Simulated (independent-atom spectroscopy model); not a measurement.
Calculated thin-foil intensities (RBEB ionisation, xraylib yields and rates) for an ideal detector. Only a fixed set of main lines is modelled (Kα, Kβ; from Sc Lℓ, Lη, Lα, Lβ1-4,6,15, Lγ1-3; from Gd Mα and Mβ, which are rough), and Siegbahn partners within 80 eV are merged at their weighted mean. Lines under 0.5 % are left out. Conditions: 200 keV beam, spectrum up to 40 keV.

Task: Every element of the compound shows at least one peak. Which elements are present, and in what ratio?

| energy (keV) | relative intensity |
| --- | --- |
| 0.525 | 100.0 |
| 1.686 | 3.3 |
| 1.762 | 1.2 |
| 1.922 | 84.1 |
| 1.996 | 35.9 |
| 2.016 | 1.3 |
| 2.035 | 0.51 |
| 2.068 | 5.3 |
| 2.293 | 35.4 |
| 2.347 | 0.73 |
| 2.395 | 12.8 |
| 2.467 | 2.8 |
| 2.518 | 1.2 |
| 14.933 | 46.8 |
| 16.734 | 7.5 |
| 17.013 | 1.0 |
| 17.374 | 5.4 |
| 17.479 | 10.2 |
| 19.601 | 2.6 |

In this model the signal per atom, relative to the largest, is 0.470 for the peak at 0.525, 0.949 for the peak at 1.922, 1.00 for the peak at 2.293.

Result: Y₅Mo₂O₁₂. Assignments: 0.525 O Kα1,2, 1.686 Y Lℓ, 1.762 Y Lη, 1.922 Y Lα1,2, 1.996 Y Lβ1, 2.016 Mo Lℓ, 2.035 Y Lβ6, 2.068 Y Lβ3,4, 2.293 Mo Lα1,2, 2.347 Y Lγ2,3, 2.395 Mo Lβ1, 2.467 Mo Lβ3,4, 2.518 Mo Lβ2,15, 14.933 Y Kα1,2, 16.734 Y Kβ1,3, 17.013 Y Kβ2, 17.374 Mo Kα2, 17.479 Mo Kα1, 19.601 Mo Kβ1,3. Intensity over signal per atom gives O 100.0/0.470 ≈ 210, Y 84.1/0.949 ≈ 89, Mo 35.4/1.00 ≈ 35, in the ratio 12 : 5 : 2.
